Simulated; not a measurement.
What DFT gives for LaSb2Au

```xyz
8
Lattice="4.4994 -0.0415 0.0152 -0.0415 4.3727 -0.0430 0.0376 -0.1064 11.0077" Properties=species:S:1:pos:R:3 pbc="T T T"
Au    3.3825    0.9104   10.9471
Au    1.1874    3.1518   10.9599
La    1.2346    0.8389    8.4366
La    3.3672    3.3693    2.5529
Sb    1.1387    1.0757    3.5091
Sb    3.4145    3.2697    7.3780
Sb    3.3128    1.0329    5.4406
Sb    1.1968    3.1977    5.5753
```

Method: PBE, no spin polarisation; PAW, plane waves to 420 eV, 4×4×2 (shifted by 0, 0, 0.5 steps) mesh, fermi-dirac occupations (width 0.1 eV), atoms fixed.

Give the Bader charges.

Bader charges in e: La +1.40, Sb -0.73 to -0.12, Au -0.58. In the mean La gives up most and Au takes most.

Is there a gap?

It is a metal, with about 6.1 states/eV a cell as the mean within 0.25 eV of the Fermi level, mostly Sb p (40 %) and La d (32 %).

Describe some of the short contacts.

Sb–Sb at 2.86 Å: least valence density 0.34 e/Å³ and ELF 0.46 there. Au–Au at 3.03 Å: least valence density 0.23 e/Å³ and ELF 0.22 there. La–Sb at 3.12 Å: least valence density 0.24 e/Å³ and ELF 0.31 there. Both are smooth PAW fields, read partly inside the augmentation spheres.

Is it stable against the elements?

-0.14 eV an atom against the elements' usual phases (free molecules for gases, crystals otherwise, with no correction for O₂ or N₂), so it is bound against them; other compounds may still compete. Relaxing would lower it.

Which atom feels the largest force, and which way?

The largest is on Sb6: 4.05 eV/Å, components (0.53, -0.74, 3.95). It makes 135° with the line to a nearest neighbour, Sb8 at 2.86 Å, pointing away from it.

Origin: a cell with some sites substituted, so it need not be a known compound. Caveats: the k mesh is coarse if the cell is a metal; atoms or cell far from equilibrium; f levels without a U or exact exchange are poorly placed.

The run behind this (8 atoms in its input) took 74 s on 2 threads (processor not recorded). The program was a development build.
